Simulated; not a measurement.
## Two-dimensional V₂BrIS₂, first-principles data

V$_{2}$BrIS$_{2}$:
```yaml
crystal:
  lattice:
    - [3.68907, 0.00000, 0.00000]
    - [0.00000, 4.76579, 0.00000]
    - [0.00000, 0.00000, 38.00000]
  atoms:
    - { symbol: V, position: [0.50000, 0.50000, 0.47170] }
    - { symbol: S, position: [0.50000, 0.00000, 0.47959] }
    - { symbol: Br, position: [0.00000, 0.50000, 0.42491] }
    - { symbol: V, position: [0.00000, 0.00000, 0.52139] }
    - { symbol: S, position: [0.00000, 0.50000, 0.51443] }
    - { symbol: I, position: [0.50000, 0.00000, 0.57509] }
```
The run is spin-polarised; directions of the spins, atom by atom: ↑ 0 0 ↑ 0 0.
The layer is periodic in x and y and isolated along z.

Method: PBE (plane waves, PAW). Lattice and atoms are relaxed at this level; other levels are named.

Structure:

| Property | Value |
|---|---|
| In-plane lattice | a = 3.689 Å, b = 4.766 Å |
| Distance between the outermost nuclei | 5.71 Å |

Electronic structure:

| Item | Value |
|---|---|
| Electronic character | metallic |
| Work function | 5.10 eV to the vacuum level that is lower in energy, 5.50 eV to the one that is higher |
| Step of the vacuum level across the layer | 0.40 eV |

Magnetism:

| Item | Value |
|---|---|
| Magnetic order | ferromagnetic |
| Net moment | 0.67 μB per atom |

Space group Pmm2 (Janus FeOCl-type). The layer was typed in or built on a layer type; whether it exists free-standing was not checked. Symmetry was held in the PBE relaxation; its stability against distortions is not shown here. Spin order of the final state: ferromagnetic, chosen from 3 collinear starts compared on coarse meshes (ties went to the first, and starts can fall back to one state), not a proven ground state. No Hubbard U is applied. The compound may be a true metal, but semilocal functionals without U, or a wrong spin order, can also close a gap. Spin–orbit coupling is left out wherever it is not named.

Potentials: the later of the program's two PAW sets.
